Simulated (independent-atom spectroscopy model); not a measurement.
X-ray reflectivity of Au / MoS₂ / SiO₂

Simulated: specular X-ray reflectivity by Parratt recursion with Névot-Croce roughness and Henke factors; no beam divergence or background; θ is the grazing angle of incidence, not 2θ. Photon energy 10000 eV; layers from the top.

```csv
layer,density (g/cm³),thickness (nm),roughness of its top (nm)
Au,16.46,6.28,0.88
MoS₂,4.36,47.2,1
SiO₂,2.2,substrate,0.44
```

(θ (°), log₁₀ R): (0.060, -0.01), (0.070, -0.01), (0.080, -0.01), (0.090, -0.02), (0.100, -0.02), (0.110, -0.02), (0.120, -0.02), (0.130, -0.02), (0.140, -0.03), (0.150, -0.03), (0.160, -0.03), (0.170, -0.03), (0.180, -0.04), (0.190, -0.04), (0.200, -0.04), (0.210, -0.05), (0.220, -0.05), (0.230, -0.06), (0.240, -0.07), (0.250, -0.08), (0.260, -0.09), (0.270, -0.11), (0.280, -0.12), (0.290, -0.12), (0.300, -0.14), (0.310, -0.17), (0.320, -0.19), (0.330, -0.19), (0.340, -0.20), (0.350, -0.24), (0.360, -0.28), (0.370, -0.31), (0.380, -0.31), (0.390, -0.33), (0.400, -0.38), (0.410, -0.44), (0.420, -0.49), (0.430, -0.52), (0.440, -0.54), (0.450, -0.58), (0.460, -0.65), (0.470, -0.74), (0.480, -0.81), (0.490, -0.84), (0.500, -0.88), (0.510, -0.94), (0.520, -1.05), (0.530, -1.17), (0.540, -1.27), (0.550, -1.32), (0.560, -1.35), (0.570, -1.43), (0.580, -1.58), (0.590, -1.76), (0.600, -1.92), (0.610, -1.98), (0.620, -2.00), (0.630, -2.09), (0.640, -2.29), (0.650, -2.60)

The reflectivity stays below one half from 0.37° on. Away from its ends the grid shows no minima deeper than 0.02 in log₁₀ R, and log₁₀ R is -2.6 at 0.65°.
